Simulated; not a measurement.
The relaxed structure here is a generated cell of TiB2: the first start was made by placing the elements on the sites of a structure type, and the end was not matched to a known phase here, so it may be hypothetical. Known forms of TiB2 include space group No. 191.

A relaxed structure of TiB₂. All values below come from r2SCAN (plane waves to 500 eV, PAW, scalar-relativistic).

```
CELL_PARAMETERS angstrom
      0.00000     2.92393     2.92393
      2.92393     0.00000     2.92393
      2.92393     2.92393     0.00000
ATOMIC_POSITIONS crystal
  B  0.12500 0.12500 0.12500
  B  0.62500 0.12500 0.12500
  B  0.12500 0.62500 0.12500
  B  0.12500 0.12500 0.62500
  Ti 0.75000 0.75000 0.75000
  Ti 0.50000 0.50000 0.50000
```

### Question
Determine the symmetry and give the standard cell with its independent sites.

### Answer
Space group Fd-3m, origin choice 1 (No. 227); a = b = c = 5.848 Å, α = β = γ = 90.00°

| atom | site | symmetry | x | y | z |
|---|---|---|---|---|---|
| B | 16d | .-3m | 0.6250 | 0.6250 | 0.6250 |
| Ti | 8a | -43m | 0.0000 | 0.0000 | 0.0000 |

This is the cubic Laves (MgCu2 type).

### Question
Give the shortest distances between elements (the closest pairs, up to four, under 3.6 Å).

### Answer
B–B 2.07 Å; B–Ti 2.42 Å; Ti–Ti 2.53 Å.

- Volume per atom: 8.33 Å³
- Band gap: no gap (metallic)
- Density of states at the Fermi level: about 0.28 states/eV/atom (0.05 eV Fermi–Dirac broadening, 14×14×14 k-mesh)

No spin polarisation in the result.

The run could not lose the symmetry of its start: the end is stationary, and may be a saddle point rather than a minimum.

All atoms sit on sites fixed by symmetry, so only the cell could relax.
